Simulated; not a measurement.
CdS (rock salt), relaxed with HSE06 (plane waves, PAW): a = b = c = 5.454 Å, α = β = γ = 90.00°.

```
Property              Result
--------------------  ------
gap (eV)                1.23
B₀ by P(V) fit (GPa)    80.8
```

Task: The same phase is relaxed and computed with r²SCAN in the same code. What are the cell and these values now?

Result: a = b = c = 5.453 Å, α = β = γ = 90.00°.

- gap (eV): 0.75
- B₀ by P(V) fit (GPa): 82.3

Not the usual ambient phase: CdS, rock salt. All cells were relaxed under the symmetry of their starts (and spin orders); stability against distortions was not tested throughout. Scalar-relativistic: spin–orbit coupling is off unless named, which matters more the heavier the elements.

Potentials: the later of the program's two PAW sets.

The program is a plane-wave DFT code.
